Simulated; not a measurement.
Q: W2C in space group P-3m1 (No. 164; C on 1a, W on 2d) is relaxed with PBEsol in a plane-wave PAW code. What lattice parameters of the conventional cell result?

A: a = 3.034 Å, c = 4.644 Å.

Q: Give the free coordinates with the occupied sites.

A: In one choice of origin and axes:

```json
[
 {"atom": "C", "site": "1a", "symmetry": "-3m.", "x": "0.0000", "y": "0.0000", "z": "0.0000"},
 {"atom": "W", "site": "2d", "symmetry": "3m.", "x": "0.3333", "y": "0.6667", "z": "0.2538"}
]
```

Q: Is it a metal or does it have a gap at this level?

A: No gap at this level.

Symmetry was held in the PBEsol relaxation. The run is not spin-polarised. Spin–orbit coupling is left out wherever it is not named.

Potentials: the later of the program's two PAW sets.
